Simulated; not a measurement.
AlPt:
```
AlPt
1.0
    4.86849     0.00000     0.00000
    0.00000     4.86849     0.00000
    0.00000     0.00000     4.86849
Al Pt
4 4
Direct
  0.84417   0.84417   0.84417
  0.65583   0.15583   0.34417
  0.34417   0.65583   0.15583
  0.15583   0.34417   0.65583
  0.15398   0.15398   0.15398
  0.34602   0.84602   0.65398
  0.65398   0.34602   0.84602
  0.84602   0.65398   0.34602
```

Relaxed with PBEsol. Special points in fractions of this cell's reciprocal vectors: Γ (0.000, 0.000, 0.000); X (0.000, 0.500, 0.000); M (0.500, 0.500, 0.000); R (0.500, 0.500, 0.500); X1 (0.500, 0.000, 0.000).

Task: List the band energies nearest the Fermi level at these points for DFT-PBEsol with spin–orbit coupling with PAW potentials.

Result: In eV from the Fermi level; about four levels below and three above (degenerate sets whole), none deeper than 8.9 eV; points with the same levels are listed once.

```json
[
 {"k": "Γ", "below": "-0.13 -0.13 -0.13 -0.13", "above": "4.10 4.10 4.10 4.10"},
 {"k": "X", "below": "-0.87 -0.87 -0.56 -0.56", "above": "1.17 1.17 1.30 1.30"},
 {"k": "M", "below": "-2.06 -2.06 -2.06 -2.06", "above": "0.26 0.26 0.26 0.26"},
 {"k": "R", "below": "-0.68 -0.68 -0.68 -0.68 -0.68 -0.68", "above": "6.21 6.21 6.49 6.49 6.49 6.49 6.49 6.49"}
]
```

Space group P2_13. The workflow started from a Materials Project entry (that database holds measured and hypothetical structures alike); the Crystallography Open Database copy checked does not list it. Al and Pt are ordered on separate sites, as in the FeSi structure type; taken as one species, they would come close to the higher symmetry Pa-3. Its standing as an ambient phase is unchecked. Symmetry was held in the PBEsol relaxation; its stability against distortions is not shown here. No spin polarisation was allowed.

Potentials: the later of the program's two PAW sets.
